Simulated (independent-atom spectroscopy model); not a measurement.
## Microprobe k-ratios of BiTe₃

Material: BiTe₃, density 7.344 g/cm³ (from a DFT-relaxed cell). Simulated microprobe data: single-scattering Monte Carlo (8000 tracks, Dirac elastic cross sections, Joy-Luo stopping), k-ratios against notional pure-element standards, absorption on the way out, no fluorescence or Coster-Kronig feeding. H to Be give no line.

Beam 10 keV at normal incidence, take-off angle 52.5°.

```csv
line,mass share (%),k-ratio,k / mass fraction,escaping fraction,mean depth (nm)
Bi Mα,35.3,0.324,0.92,0.89,120
Te Lα,64.7,0.643,0.99,0.93,100
```

Run: 0.27 s of CPU time on 1 thread of Intel(R) Xeon(R) Processor @ 2.60GHz (shared host), peak memory 0.87 GiB. The time includes the standards where they had not yet been cached.
